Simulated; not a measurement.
Values for one crystal, relaxed and computed with DFT-r²SCAN with PAW potentials; other levels are named.

```yaml
volume_per_atom: 12.57 Å³
electronic_character: metallic (no gap)
Density of states at the Fermi level: 0.57 states/eV per atom (mean over ±0.08 eV)
Gap with spin–orbit coupling: none (metallic)
Pressure derivative B′: 4.5
Bulk modulus (Birch–Murnaghan fit): 281 GPa
Formation energy from the elements (no fitted shifts): -0.43 eV/atom
```

Question: Which compound is it?
A. SiC, CsCl type
B. SiB2Mo5, I4/mcm (Si on 4a, B on 8h, Mo on 4c, Mo on 16l)
C. LaSi3Os, I4mm (La on 2a, Si on 2a, Si on 4b, Os on 2a)
D. SrSi, Cmcm (Sr on 4c, Si on 4c)

Answer: B, SiB2Mo5, I4/mcm (Si on 4a, B on 8h, Mo on 4c, Mo on 16l)

The first step of the workflow began from a Materials Project structure, measured or hypothetical; the Crystallography Open Database files this formula in space group No. 140, but the cells were not matched. Whether it is the stable phase at ambient conditions was not checked. The r²SCAN relaxation kept the symmetry of its start; its stability against distortions is not shown here. The run is not spin-polarised. The references are the lowest solids computed at this level, not always the standard phases. Scalar-relativistic: spin–orbit coupling is off unless named, which matters more the heavier the elements.

Potentials: the later of the program's two PAW sets.
